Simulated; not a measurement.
CaH2Si2:
```
CELL_PARAMETERS angstrom
      3.24471     0.00000     0.00000
     -1.62236     2.81000     0.00000
      0.00000     0.00000    41.00000
ATOMIC_POSITIONS crystal
  H  0.33333 0.66667 0.40798
  Si 0.33333 0.66667 0.44437
  Ca 0.00000 0.00000 0.50000
  Si 0.66667 0.33333 0.55563
  H  0.66667 0.33333 0.59202
```
Free-standing layer in the xy plane with vacuum along z and no interaction between images.

Relaxed with r²SCAN+D4.

Q: All from plane-wave PAW r²SCAN+D4, unless another level is named. Give the dynamical stability at Γ.

A: no clearly imaginary mode.

Q: And the Bader charges?

A: H -0.66, Si +0.07, Ca +1.17 e.

Q: And the highest zone-centre frequency?

A: 2175 cm⁻¹.

Space group P-3m1 (H-capped MSi2 (111) trilayer-type). The layer was typed in or built on a layer type; whether it exists free-standing was not checked. The cell was relaxed with r²SCAN+D4 under the symmetry of its start. As this level gives no gap, phonon frequencies hold no LO–TO term and depend on the k-mesh and smearing (Fermi–Dirac, 0.1 eV here).

Potentials: the later of the program's two PAW sets.
